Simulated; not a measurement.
An input:

Input:
```yaml
crystal:
  lattice:
    - [3.8909599112, 0.0, 0.0]
    - [-1.9454799556, 3.3696701282, 0.0]
    - [0.0, 0.0, 3.797384]
  atoms:
    - { symbol: Pb, position: [0.0, 0.0, 0.0] }
    - { symbol: S, position: [0.6666666667, 0.3333333333, 0.5] }
kpoints:
  mp_grid: { grid: [7, 7, 6] }
hamiltonian:
  xc: r2scan
  pseudopotentials: { kind: paw }
scf:
  occupations: { method: gaussian, width: 0.05 }
relax:
  f_tol: 0.02
  max_steps: 150
  cell: {}
output: { eigenvalues: true }
```

Problem. How many symmetry operations and irreducible k-points will the run report?

Solution. 12 operations, 32 of 294 k-points.

Problem. With a cutoff of 500 eV, how many plane waves at Γ?

Solution. 1231.

It took around 60 core-seconds (rough) on shared server cores.

Space group P-6m2. A made-up cell: these elements were put on the sites of a structure type; the Crystallography Open Database copy checked does not list it. It is not the phase usual at ambient conditions (space group No. 225). The r²SCAN relaxation kept the symmetry of its start; whether a distortion lowers the energy is not shown. Scalar-relativistic: spin–orbit coupling is off unless named, which matters more the heavier the elements.

Potentials: the later of the program's two PAW sets.

The program is a plane-wave DFT code.
